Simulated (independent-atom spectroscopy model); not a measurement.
**X-ray reflectivity of Al / InSb / MgO**

Simulated: specular X-ray reflectivity by Parratt recursion with Névot-Croce roughness and Henke factors; no beam divergence or background; θ is the grazing angle of incidence, not 2θ. Photon energy 6930.3 eV; layers from the top.

| layer | density (g/cm³) | thickness (nm) | roughness of its top (nm) |
| --- | --- | --- | --- |
| Al | 2.45 | 9.11 | 0.97 |
| InSb | 5.46 | 9.54 | 0.26 |
| MgO | 3.58 | substrate | 0.53 |

```csv
θ (°),log₁₀ R
0.1,-0.01
0.15,-0.02
0.2,-0.03
0.25,-0.06
0.3,-0.14
0.35,-0.63
0.4,-1.35
0.45,-1.68
0.5,-1.64
0.55,-1.78
0.6,-2.08
0.65,-2.42
0.7,-2.57
0.75,-2.65
0.8,-2.84
0.85,-3.19
0.9,-3.51
0.95,-3.45
1,-3.36
1.05,-3.42
1.1,-3.60
1.15,-3.79
1.2,-3.82
1.25,-3.79
1.3,-3.83
1.35,-3.95
1.4,-4.11
1.45,-4.24
1.5,-4.31
1.55,-4.40
1.6,-4.54
1.65,-4.70
1.7,-4.74
1.75,-4.68
1.8,-4.62
1.85,-4.61
1.9,-4.66
1.95,-4.74
2,-4.84
2.05,-4.97
```

The reflectivity stays below one half from 0.35° on. Away from its ends the grid shows 4 minima deeper than 0.02 in log₁₀ R, and log₁₀ R is -5.0 at 2.05°.
